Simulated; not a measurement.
The relaxed structure here is a generated cell of TiC: the first start was made by placing the elements on the sites of a structure type, and the end was not matched to a known phase here, so it may be hypothetical. Known forms of TiC include space group No. 225.

A relaxed structure of TiC. Space group P6/mmm (No. 191). The numbers are results of r2SCAN (plane waves to 500 eV, PAW, scalar-relativistic), not measurements.

```cif
data_C3Ti3
_chemical_formula_sum 'Ti3 C3'
_space_group_name_H-M_alt 'P 1'
_space_group_IT_number 1
_cell_length_a 5.31242
_cell_length_b 5.31242
_cell_length_c 2.96310
_cell_angle_alpha 90.000
_cell_angle_beta 90.000
_cell_angle_gamma 120.000
loop_
_space_group_symop_operation_xyz
  'x, y, z'
loop_
_atom_site_label
_atom_site_type_symbol
_atom_site_fract_x
_atom_site_fract_y
_atom_site_fract_z
_atom_site_occupancy
Ti1 Ti 0.50000 0.00000 0.00000 1
Ti2 Ti 0.50000 0.50000 0.00000 1
Ti3 Ti 0.00000 0.50000 0.00000 1
C1 C 0.00000 0.00000 0.00000 1
C2 C 0.33333 0.66667 0.50000 1
C3 C 0.66667 0.33333 0.50000 1
```

For TiC, the volume per atom is 12.07 Å³ and the band gap comes out as no gap (metallic). The density of states at the Fermi level is about 0.89 states/eV/atom (0.05 eV Fermi–Dirac broadening, 10×10×16 k-mesh), the shortest distances comes out as C–Ti 2.13 Å; Ti–Ti 2.66 Å; C–C 2.96 Å and the k-mesh comes out as 10×10×16.

Band energies at high-symmetry points (eV from the Fermi level; labels of this space group; no spin-orbit coupling), from −5 eV up to 1.7 eV:

```tsv
point	energies
Γ	-4.79 -4.79 -4.05 -2.55 -2.55 -1.93 -0.74 -0.74 0.50 1.19 1.19 1.55 1.55
M	-4.95 -3.44 -3.13 -3.03 -2.25 -1.90 -1.89 -1.65 -1.15 1.07 1.42
K	-4.27 -3.62 -3.62 -2.57 -2.57 -2.12 -1.96 -1.96 -0.14 -0.14 1.39
A	-3.84 -3.84 -2.06 -1.42 -1.42 -1.28 -0.73 -0.73 -0.37 -0.37 1.26 1.26
L	-4.16 -3.85 -2.96 -2.77 -2.25 -2.24 -1.40 -0.30 0.13 0.99
H	-4.64 -4.64 -4.12 -2.81 -2.81 -2.58 -1.96 -1.96 -0.06 -0.02
```

No spin polarisation in the result.

The run could not lower the symmetry of its start; a shaken copy of this end point relaxes with r2SCAN to Fm-3m (No. 225), 1.13 eV/atom lower.
